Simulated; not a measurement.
## CmMg in the CsCl-type structure

Level of theory: DFT, LDA, scalar-relativistic, collinear spin; plane waves to 420 eV with PAW datasets, Γ-centred 8×8×8 mesh, 0.05 eV Gaussian smearing; PAW files: the program's generated set soft_2.

```
CELL_PARAMETERS angstrom
3.68539 0.00000 0.00000
0.00000 3.68539 0.00000
0.00000 0.00000 3.68539
ATOMIC_POSITIONS crystal
Cm 0.00000 0.00000 0.00000
Mg 0.50000 0.50000 0.50000
```

This is a trial structure made by placing the elements on a prototype's sites, so it needn't be the stable form.

Magnetic state: ferromagnetic, site spin moments Cm 6.77 μB.

Cell and atoms are those of this level's equilibrium.

Path: Γ–X–M–Γ–R–X | R–M, with Γ = (0.000, 0.000, 0.000), X = (0.000, 0.500, 0.000), M = (0.500, 0.500, 0.000), R = (0.500, 0.500, 0.500) in reciprocal vectors of the calculation's cell.

Task: Is it a metal or an insulator, and if it has a gap, where are the band edges on this path?

Result: A metal: bands cross the Fermi level.

Levels between -4 and 3 eV from the Fermi level at the path's named points:
| point | spin | below E_F (eV) | above E_F (eV) |
| --- | --- | --- | --- |
| Γ | up | -2.80 -2.80 -2.80 -2.76 -2.76 -2.76 -2.70 -1.01 -1.01 |  |
| Γ | down | -0.10 -0.10 | 0.65 0.65 0.65 0.67 0.67 0.67 0.89 |
| X | up | -3.92 -3.14 -2.95 -2.77 -2.77 -2.75 -2.59 -2.59 -2.14 -0.08 | 1.37 1.37 |
| X | down | -3.33 -2.05 | 0.28 0.61 0.69 0.69 0.78 1.02 1.02 1.02 2.19 2.19 |
| M | up | -3.31 -2.96 -2.96 -2.84 -2.75 -2.75 -2.60 -2.57 -1.31 | 0.81 0.81 2.13 2.13 |
| M | down | -2.91 -0.44 | 0.09 0.09 0.60 0.69 0.69 0.97 1.06 1.80 1.80 |
| R | up | -3.08 -2.81 -2.81 -2.81 -2.63 -2.63 -2.63 -1.96 -1.96 -1.96 | 2.50 |
| R | down | -1.42 -1.42 -1.42 -0.24 | 0.70 0.70 0.70 0.93 0.93 0.93 |

Without a U the 5f levels of Cm lie too near the Fermi level, so their share of the states there, and what hangs on it, is overstated. No spin–orbit coupling, a notable omission for heavy elements. Site moments are of spin, integrated over atomic spheres. No antiparallel order was tried.

The run behind this (2 atoms in its input, 2 SCF iterations) took 5.9 s of wall time on 4 threads (processor not recorded). The program was a development build.
